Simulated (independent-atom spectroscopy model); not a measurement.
# X-ray reflectivity of PbS / WO₃ / SrTiO₃

Calculated: specular X-ray reflectivity by Parratt recursion with Névot-Croce roughness and Henke factors; no beam divergence or background; θ is the grazing angle of incidence, not 2θ. Photon energy 8047.8 eV; layers from the top.

| layer | density (g/cm³) | thickness (nm) | roughness of its top (nm) |
| --- | --- | --- | --- |
| PbS | 7.21 | 6.98 | 0.57 |
| WO₃ | 6.75 | 36.8 | 0.68 |
| SrTiO₃ | 5.12 | substrate | 0.88 |

```
θ (°)  log₁₀ R
 0.07    -0.02
 0.09    -0.02
 0.11    -0.03
 0.13    -0.04
 0.15    -0.04
 0.17    -0.05
 0.19    -0.06
 0.21    -0.07
 0.23    -0.08
 0.25    -0.09
 0.27    -0.11
 0.29    -0.13
 0.31    -0.17
 0.33    -0.26
 0.35    -0.55
 0.37    -0.71
 0.39    -0.97
 0.41    -1.04
 0.43    -1.15
 0.45    -1.36
 0.47    -1.42
 0.49    -1.46
 0.51    -1.62
 0.53    -1.78
 0.55    -1.80
 0.57    -1.84
 0.59    -2.01
 0.61    -2.16
 0.63    -2.18
 0.65    -2.19
 0.67    -2.33
 0.69    -2.50
 0.71    -2.53
 0.73    -2.51
 0.75    -2.58
 0.77    -2.74
 0.79    -2.83
 0.81    -2.79
 0.83    -2.79
 0.85    -2.89
```

The reflectivity stays below one half from 0.35° on. Away from its ends the grid shows 2 minima deeper than 0.02 in log₁₀ R, and log₁₀ R is -2.9 at 0.85°.
